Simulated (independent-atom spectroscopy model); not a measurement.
X-ray fluorescence of Hf₂Cr₄Si₅

Material: Hf₂Cr₄Si₅, density 8 g/cm³ (from a DFT-relaxed cell). Calculated with the Sherman equation for a thick sample under monochromatic light: primary fluorescence only, ideal detector. Only a fixed set of main lines is modelled (Kα, Kβ; from Sc Lℓ, Lη, Lα, Lβ1-4,6,15, Lγ1-3; from Gd Mα and Mβ, which are rough), and Siegbahn partners within 80 eV are merged at their weighted mean. Lines under 1 keV or 0.3 % are left out.

Input settings:

```yaml
task: "xrf"
elements: ["Hf", "Cr", "Si"]
counts: [2, 4, 5]
density: 8.0   # g/cm^3
photon_energy: 12.0   # keV
incidence_angle: 45   # deg
take_off_angle: 45   # deg
```

Conditions: 12 keV photons, incidence 45°, take-off 45° from the surface.

```tsv
energy (keV)	assignment	relative intensity	depth (μm)
1.645	Hf Mα1,2	3.7	0.60
1.699	Hf Mβ	0.83	0.42
5.412	Cr Kα1,2	43.3	2.1
5.947	Cr Kβ1,3	6.5	2.4
6.960	Hf Lℓ	3.7	2.2
7.893	Hf Lα1,2	100.0	2.8
8.139	Hf Lη	1.7	2.9
8.905	Hf Lβ4	8.9	3.3
9.023	Hf Lβ6	1.3	3.3
9.023	Hf Lβ1	72.3	3.3
9.163	Hf Lβ3	11.8	3.4
9.346	Hf Lβ2,15	21.6	3.5
10.516	Hf Lγ1	12.1	3.1
10.866	Hf Lγ2,3	4.4	2.9
```

The depth is the 1/e sampling depth of each line in this geometry.

No peak is listed for Si: its lines are not excited, lie outside the range or fall under the cut.
